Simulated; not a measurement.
## Layered crystals: stiff sheets, soft stacks

Screening note. In a layered crystal C₃₃ measures how stiffly the sheets hold together, C₄₄ how easily they slide, and C₁₁/C₃₃ how unlike sound travels along and across them.

The reference row is MoS2. Hexagonal and trigonal crystals, c along the stacking.

### Data

Where the numbers come from: C₁₁, C₃₃, C₄₄: r²SCAN with a dispersion term, elastic tensor; density: r²SCAN, relaxed cell. The D4 dispersion term is added in values of the rows PbI2, Bi2Te3, Sb2Te3, MoTe2, TiSe2, MoSe2, TiS2, TaS2, MoS2, SnS2.

Definitions used: anisotropy = C₁₁/C₃₃; longitudinal speed in the plane = √(C₁₁/ρ); longitudinal speed along c = √(C₃₃/ρ); transverse speed along c = √(C₄₄/ρ).

```csv
crystal,C₁₁ (GPa),C₃₃ (GPa),C₄₄ (GPa),density (g/cm³),C₁₁/C₃₃,in-plane speed (km/s),cross-plane speed (km/s),shear speed along c (km/s)
PbI2 (CdI2 type),26.5,15.2,5.03,5.88,1.7,2.1,1.6,0.92
Bi2Te3 (R-3m),68.1,28.9,17.5,7.53,2.4,3.0,2.0,1.52
Sb2Te3 (R-3m),75.4,30.4,18.4,6.29,2.5,3.5,2.2,1.71
MoTe2 (P6₃/mmc),126,38.4,16.2,7.51,3.3,4.1,2.3,1.47
TiSe2 (CdI2 type),116,30.3,11.2,5.10,3.8,4.8,2.4,1.48
MoSe2 (P6₃/mmc),182,42.3,13.8,6.76,4.3,5.2,2.5,1.43
TiS2 (CdI2 type),156,35.6,11.6,3.18,4.4,7.0,3.3,1.91
TaS2 (CdI2 type),173,39.1,12.1,6.88,4.4,5.0,2.4,1.33
"MoS2 (P6₃/mmc), reference",230,44.1,14.0,4.88,5.2,6.9,3.0,1.69
SnS2 (CdI2 type),134,25.1,8.25,4.35,5.3,5.6,2.4,1.38
```

Runs started from generated or typed cells of the structure named: PbI2; Bi2Te3; MoTe2; MoSe2; TiS2; TaS2; MoS2; SnS2. Of the phases: 1T-TaS2 is the undistorted cell, without its charge-density wave; TiSe2 is the undistorted cell, without its charge-density wave. Spin–orbit coupling is left out unless named.

### Worked example

Worked for TiS2:

- anisotropy: 156/35.6 = 4.4
- in-plane speed: √(156/3.18) = 7.0 km/s
- cross-plane speed: √(35.6/3.18) = 3.3 km/s
- shear speed along c: √(11.6/3.18) = 1.91 km/s

Worked for MoS2:

anisotropy: 230/44.1 = 5.2; in-plane speed: √(230/4.88) = 6.9 km/s; cross-plane speed: √(44.1/4.88) = 3.0 km/s; shear speed along c: √(14.0/4.88) = 1.69 km/s.

### Result

In order of anisotropy, highest first: SnS2 (5.3 ± 0.65) ≈ MoS2 (5.2 ± 0.64) ≈ TiS2 (4.4 ± 0.54) ≈ TaS2 (4.4 ± 0.54) ≈ MoSe2 (4.3 ± 0.53) ≈ TiSe2 (3.8 ± 0.47) ≈ MoTe2 (3.3 ± 0.40), Sb2Te3 (2.5 ± 0.31) ≈ Bi2Te3 (2.4 ± 0.29), PbI2 (1.7 ± 0.21). The ± follows from allowances picked for this note (C₁₁ 5 %, C₃₃ 5 %, 10 % for the model), carried to first order and added in quadrature; ≈ joins neighbours closer than their two ± added in quadrature. At the edge of that rule, so that a last digit could turn the call: MoS2 and TiS2.

The usual expectation is that C₄₄ rises with C₃₃ (both come from the same contacts between layers). These rows show that weakly (rank correlation 0.43 over 10 rows); without Bi2Te3 it is 0.65.

### Caveats

C₃₃ and C₄₄ depend strongly on the dispersion correction. Where several phases of a formula are at hand, those over 0.1 eV/atom above the lowest were not drawn (by r²SCAN where it compared them, else by the largest value; a layered or molecular lowest phase counts only with a dispersion term); other phases could lie lower still. Rows are perfect crystals in the structures named, stable or not; films, defects and interfaces will differ. Rows were sampled with a lean to familiar crystals, related or not, whatever their agreement with measurement; tables with many equal figures were not kept. Limits of the draw: C₄₄ over 0.3 GPa; no unfamiliar magnets, and cubic perovskites only if shown or known to be stable. As a rule kept out of such tables: 4f compounds, open-shell compounds run without a Hubbard term, cells found unstable in the tests at hand, cells close to a higher symmetry, and runs set to a pressure or over 12 % in volume from the crystal's fullest run.
